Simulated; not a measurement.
# Cd5B3O9F: what a change does to the field gradients

Base: a refined structure from the COD whose atoms were relaxed with PBE, the cell held.

```
Cd B O F
1.0
     4.02850   -7.98300    0.00000
     4.02850    7.98300    0.00000
    -0.60212    0.00000    3.39400
Cd B O F
5 3 9 1
Direct
  0.24631 0.24631 0.78989
  0.97242 0.73501 0.07456
  0.73501 0.97242 0.07456
  0.65184 0.29856 0.41736
  0.29856 0.65184 0.41736
  0.95952 0.35329 0.83393
  0.35329 0.95952 0.83393
  0.59705 0.59705 0.46606
  0.89576 0.44066 0.03043
  0.44066 0.89576 0.03043
  0.75867 0.60796 0.51223
  0.60796 0.75867 0.51223
  0.15093 0.43985 0.85030
  0.43985 0.15093 0.85030
  0.42451 0.42451 0.37144
  0.82575 0.17392 0.62720
  0.17392 0.82575 0.62720
  0.04039 0.04039 0.18471
```

Sites (sets of like atoms) are named by element and the number of their first atom in this list.

The numbers come from a DFT calculation (PBE, plane waves and PAW, scalar-relativistic, 420 eV cutoff, Γ-centred 3×3×6 k-points, Fermi–Dirac smearing 0.02 eV).

Gradients in 10²¹ V/m², for some of the sites:

```
site  atoms  V_zz base  η base  V_zz variant  η variant
 Cd1      1       4.74    0.31          4.38       0.22
 Cd2      2       5.30    0.91          3.84       0.98
 Cd3      3       5.30    0.91         -8.83       0.62
 Cd4      4       4.51    0.06          4.40       0.37
 Cd5      5       4.51    0.06          5.21       0.91
  B6      6       2.63    0.07          2.65       0.14
  B7      7       2.63    0.07          2.63       0.03
  O9      9      -4.92    0.93         -5.26       0.72
 O10     10      -4.92    0.93          4.86       0.91
 O13     13      -3.67    0.96          3.90       0.82
 O14     14      -3.67    0.96         -3.23       0.95
 O15     15      -8.41    0.46         -8.46       0.40
 O17     17      -7.25    0.37         -7.17       0.38
   F     18       2.05    0.72          1.88       0.80
```

(1) Which change was made?
A. equal xy, yz and zx engineering shear strains of -3 %, ions at fixed fractional positions
B. volume scaled by 1.03, ions at fixed fractional positions
C. x stretched by 3 %, ions at fixed fractional positions
D. volume scaled by 0.95, ions at fixed fractional positions

## Answers

(1) A. It leaves 18 symmetry-distinct sites where the base has 11, which no other option does. The largest change of V_zz along a kept axis is on Cd2, from 5.30 to 3.84. The whole tensor moves most on Cd3, by 4.41 along its most changed direction. In per cent, |V_zz| changes by -27 to +15 on Cd, 0 to +1 on B, -12 to +7 on O, -8 on F (all sites that start above 0.5, bar those whose gradient vanishes or changes sign or whose main axis turns by over 40°). Where |V_zz| stays above 0.1 and the axes keep their order, η moves most on Cd5, from 0.06 to 0.91. On Cd3, O10, O13 the largest principal value lies along another axis in the second run, so the two V_zz can't be compared directly. The table leaves out 4 of the 18 sites, with |V_zz| up to 7.26; their tensors move by 0.93 at most along any direction. The statements above cover all sites.

Without spin–orbit coupling (the program notes it for Cd) the gradients can shift by some per cent, and by up to a factor of two, as the program warns.
For the variant: The atoms aren't relaxed in the changed cell (largest force 1.2 eV/Å).

Timing: 5 timed runs behind this (inputs of 18 atoms) needed 68 s to 4.3 min of wall time each (median 77 s), on 2 threads of Intel Xeon at 2.5 GHz (Skylake/Cascade Lake). Launch command: `dft run input.yaml --threads 2 --pin off --max-ram 5120MiB --backend cpu --events-out ev --progress --plain --runs-dir out`. The hosts were shared, so the times are rough. The program was a development build.
